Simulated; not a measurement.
This cell of BeSe (zinc blende) is off equilibrium:

```
CELL_PARAMETERS angstrom
      0.00000     2.63854     2.56817
      2.63854     0.00000     2.56817
      2.63854     2.63854     0.00000
ATOMIC_POSITIONS crystal
  Se 0.75000 0.75000 0.75000
  Be 0.00000 0.00000 0.00000
```

Level of theory: r2SCAN (plane waves to 500 eV, PAW, scalar-relativistic). k mesh 11×11×11 (Γ-centred), Fermi-Dirac smearing 0.05 eV. E stands for the smeared free energy. Compression counts positive. BeSe was relaxed with its symmetry unable to fall.

Question: What is the stress tensor (GPa)?

Answer: 
```
  -3.58     0.00     0.00
   0.00    -3.58     0.00
   0.00     0.00    -1.52
```
The pressure, a third of the trace, is -2.90 GPa.

Question: It is the relaxed cell deformed to V/V₀ = 1.040, (c/a)/(c/a)₀ = 0.973, c along z, fractional positions held. What is its energy relative to the relaxed cell?

Answer: 8.5 meV/atom.

(Under strain, the slope of the energy per volume gives the stress and its curvature an elastic modulus.)
